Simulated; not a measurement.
## How far is this CrGe from the hull?

Method: DFT PBE, scalar-relativistic, plane waves, PAW. Settings: cutoff 420 eV, Γ-centred meshes spaced at most about 0.3 Å⁻¹, and about 0.25 Å⁻¹ or finer for metals (2π included), Gaussian smearing. Spin is collinear in cells that carry moments; the others ran without spin or lost their moments.

Formation energies are uncorrected and refer to the elements' standard structures at the same level.

Temperature and zero-point effects are left out. Another magnetic order may lie lower.

The competitors are the elements and 3 reference phases of this chemical system (from databases or known types: Cr3Ge, Cr5Ge3, CrGe), relaxed at the same level; other known phases may be missing.

The candidate was reached from: WN type (Fm-3m).

```cif
data_structure
_symmetry_space_group_name_H-M 'Fm-3m'
_symmetry_Int_Tables_number 225
_cell_length_a 5.0149
_cell_length_b 5.0149
_cell_length_c 5.0149
_cell_angle_alpha 90.000
_cell_angle_beta 90.000
_cell_angle_gamma 90.000
_cell_volume 126.12
loop_
_atom_site_label
_atom_site_type_symbol
_atom_site_symmetry_multiplicity
_atom_site_Wyckoff_symbol
_atom_site_fract_x
_atom_site_fract_y
_atom_site_fract_z
_atom_site_occupancy
Cr1 Cr 4 b 0.50000 0.00000 0.00000 1
Ge1 Ge 4 a 0.00000 0.00000 0.00000 1
```

Q: Where does it stand against these competitors?

A: Not stable. Its formation energy is 0.342 eV/atom. The lowest competing mixture at this composition is this:

```json
{"phase": "Ge", "space group": "-", "source": "element", "share of atoms": "0.3333", "ΔE_f (eV/atom)": "-0.0032"}
{"phase": "Cr3Ge", "space group": "Pm-3n (No. 223)", "source": "Materials Project", "share of atoms": "0.6667", "ΔE_f (eV/atom)": "-0.110"}
```

The lowest database cell of Ge (-0.0032) lies slightly below the reference, hence the non-zero entry.

The mixture lies at -0.074 eV/atom, and the candidate lies 0.42 eV/atom above it. The candidate matches no cell in the subsets of the Crystallography Open Database and the Materials Project at hand. A phase this far over the hull is unlikely to be made. It has the rock salt type. It carries parallel moments up to 2.2 μB, with smaller opposite ones on Ge.
